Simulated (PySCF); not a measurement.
# C3HBrClF (SMILES FC=C=C(Cl)Br): properties at several levels of theory

**Molecular properties.** Dipole moment: 1.18 D (PBE/def2-TZVP, PySCF) [1]. Dipole moment: 1.27 D (r2SCAN/def2-TZVP, PySCF) [1]. Highest occupied level: -6.65 eV (PBE/def2-TZVP, PySCF) [1]. Highest occupied level: -6.90 eV (r2SCAN/def2-TZVP, PySCF) [1]. Mean static polarisability: 75.5 bohr³ (PBE/def2-TZVP, PySCF) [1]. Mean static polarisability: 74.0 bohr³ (r2SCAN/def2-TZVP, PySCF) [1]. Orbital gap: 4.29 eV (PBE/def2-TZVP, PySCF) [1]. Orbital gap: 4.67 eV (r2SCAN/def2-TZVP, PySCF) [1].

[1] gas phase, geometry B3LYP-D3(BJ)/def2-SVP.

Levels differ between rows, so values are not all on one footing.
